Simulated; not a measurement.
K against volume per atom: a fit and a prediction

The table holds volume per atom and K of 6 crystals, one entry left out.

Methods, by column: K: PBEsol, elastic tensor, Hill average; volume per atom: PBEsol, relaxed cell.

Runs started from generated or typed cells of the structure named: TiN. Whether these are the forms stable at ambient conditions was not checked: YB2 (P6/mmm, hP3); Sc3InN (anti-perovskite). No claim is made that these are known or stable phases: TaN (P-62m, hP6). Magnetic at some levels of our runs and not at others: FeSi. Run without spin polarisation: FeSi. Spin–orbit coupling is left out unless named.

| crystal | V (Å³/atom) | K (GPa) |
|---|---|---|
| Zr3N4 (I-43d) | 10.75 | … |
| TiN (rock salt) | 9.29 | 300 |
| YB2 (P6/mmm, hP3) | 11.83 | 172 |
| Sc3InN (anti-perovskite) | 17.22 | 115 |
| FeSi (P2₁3) | 10.67 | 239 |
| TaN (P-62m, hP6) | 11.21 | 329 |

Q: Use the 5 complete rows to fit a straight line of ln(K) on ln(volume per atom), then estimate K for Zr3N4.

A: Logarithms (x, y): TiN (2.229, 5.704); YB2 (P6/mmm, hP3) (2.471, 5.147); Sc3InN (anti-perovskite) (2.846, 4.745); FeSi (2.367, 5.476); TaN (P-62m, hP6) (2.417, 5.796). Means: x̄ = 2.466, ȳ = 5.374. Sums of products about the means: Sxx = 0.2128, Sxy = −0.3491. Slope k = −0.3491/0.2128 = −1.64; intercept c = 5.374 − (−1.64) × 2.466 = 9.418; r² = 0.77. For Zr3N4, x = 2.375, so y = 9.418 + (−1.64) × 2.375 = 5.523 and K = e^(5.523) = 250 GPa.

The calculation gives 245 GPa, a factor of 1.02 below the estimate. The fitted rows scatter by a factor of 1.27 (standard error of the fit), so this miss is within the scatter, in the logarithm; the row farthest from the line is TaN (P-62m, hP6). The usual reason for the trend: bulk modulus is bond energy per volume, so short bonds count steeply. The line is a summary of these rows, no law.

Where several phases of a formula are at hand, those over 0.1 eV/atom above the lowest were not drawn (by r²SCAN where it compared them, else by the largest value; a layered or molecular lowest phase counts only with a dispersion term); other phases could lie lower still. The rows are a sample with a lean to familiar crystals, kept because the fitted rows follow a line with r² over 0.75 in the expected sense, which many samples do not; the withheld row is never an end of the range. Limits of the draw: G over 60 GPa and over half of K, three elements at most and B, C, N, O or Si among them, no carbonates, anisotropy index under 0.8; for moduli and speeds, an anisotropy index under 2.5, no layered crystals; no unfamiliar magnets, and cubic perovskites only if shown or known to be stable. As a rule kept out of such tables: 4f compounds, open-shell compounds run without a Hubbard term, cells found unstable in the tests at hand, cells close to a higher symmetry, and runs set to a pressure or over 12 % in volume from the crystal's fullest run.
